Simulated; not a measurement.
CaWN3 (space group C2/m)

```xyz
10
Lattice="7.1711 -1.7846 0.0000 7.1711 1.7846 0.0000 -1.6074 0.0000 5.4390" Properties=species:S:1:pos:R:3 pbc="T T T"
Ca     4.7499     0.0000     3.8719
Ca     7.9849     0.0000     1.5671
W     11.8902     0.0000     0.6838
W      0.8447     0.0000     4.7552
N     11.7800     0.0000     2.4522
N      0.9548     0.0000     2.9867
N     -1.0215     0.0000     5.1535
N     13.7563     0.0000     0.2854
N      9.8869     0.0000     0.1328
N      2.8480     0.0000     5.3061
```

The slice is a (100) plane (indices of the conventional cell) through the point (0.692, 0.692, 0.024) (fractional), spanned by u = [1 -1 0] and v = [001] in vectors of this cell: u (3.57 Å) and v (5.67 Å, at 90° to u). It covers one period; positions are fractions (u, v).

Calculation: LDA (plane waves to 420 eV, PAW, scalar-relativistic). k mesh 10×10×6. These are valence fields of a PAW run, semicore shells included where kept as valence: close to a nucleus they are smooth pseudo fields. CaWN3 is run without spin polarisation. CaWN3 was relaxed with its symmetry unable to fall. Spin-orbit coupling is left out, though W is heavy. This structure of CaWN3 comes from the Materials Project and wasn't matched to a measured cell, so whether it has been observed is unchecked.

Task: Sketch the electrostatic potential energy of an electron, from the cell's mean on this plane as a map.

Result: 
```
v \ u  0.00  0.15  0.30  0.45  0.60  0.75  0.90
-----  ----  ----  ----  ----  ----  ----  ----
0.88   <2.0   2.2  <2.0  <2.0  <2.0  <2.0  <2.0
0.75    9.2   6.9  <2.0  <2.0  <2.0  <2.0   8.3
0.62    9.9   9.9   9.0   6.6   7.3   9.5   9.9
0.50    8.5   9.3  10.2   9.2   9.6  10.0   8.9
0.38    6.3   7.4   9.3  10.4  10.2   8.7   6.8
0.25    7.5   8.0   8.9   9.3   9.2   8.6   7.8
0.12   <2.0   6.5   7.6   5.8   6.3   7.9   3.5
0.00      x  <2.0  <2.0  <2.0  <2.0  <2.0     x
```

Values: electrostatic potential energy of an electron, from the cell's mean, in eV. Points within 0.5 Å of a nucleus are blanked (x), as the pseudised field means little there. Values under 2 eV are set to 2. The zero, the cell's mean, hangs on the PAW cores.
